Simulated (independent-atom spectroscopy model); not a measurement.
**LaMgAu: X-ray fluorescence**

Material: LaMgAu, density 8.015 g/cm³ (from a cell in the Crystallography Open Database). Calculated with the Sherman equation for a thick sample under monochromatic light: primary fluorescence only, ideal detector. Only a fixed set of main lines is modelled (Kα, Kβ; from Sc Lℓ, Lη, Lα, Lβ1-4,6,15, Lγ1-3; from Gd Mα and Mβ, which are rough), and Siegbahn partners within 80 eV are merged at their weighted mean. Lines under 1 keV or 0.3 % are left out.

Conditions: 30 keV photons, incidence 45°, take-off 45° from the surface.

| energy (keV) | assignment | relative intensity | depth (μm) |
| --- | --- | --- | --- |
| 2.121 | Au Mα1,2 | 1.8 | 0.59 |
| 2.203 | Au Mβ | 1.2 | 0.64 |
| 4.649 | La Lα1,2 | 2.4 | 1.5 |
| 5.042 | La Lβ1 | 1.8 | 1.8 |
| 5.062 | La Lβ4 | 0.55 | 1.8 |
| 5.143 | La Lβ3 | 0.87 | 1.9 |
| 5.384 | La Lβ2,15 | 0.55 | 2.1 |
| 5.792 | La Lγ1 | 0.30 | 1.9 |
| 6.069 | La Lγ2,3 | 0.32 | 1.8 |
| 8.494 | Au Lℓ | 4.1 | 3.8 |
| 9.628 | Au Lα2 | 11.1 | 5.0 |
| 9.713 | Au Lα1 | 100.0 | 5.1 |
| 10.309 | Au Lη | 1.9 | 5.9 |
| 11.160 | Au Lβ6 | 1.9 | 7.0 |
| 11.205 | Au Lβ4 | 11.7 | 7.1 |
| 11.443 | Au Lβ1 | 89.9 | 7.4 |
| 11.583 | Au Lβ2,15 | 30.8 | 7.6 |
| 11.610 | Au Lβ3 | 14.6 | 7.6 |
| 13.382 | Au Lγ1 | 16.3 | 6.8 |
| 13.709 | Au Lγ2 | 3.0 | 7.2 |
| 13.807 | Au Lγ3 | 3.1 | 6.0 |

The depth is the 1/e sampling depth of each line in this geometry.

No peak is listed for Mg: its lines are not excited, lie outside the range or fall under the cut.
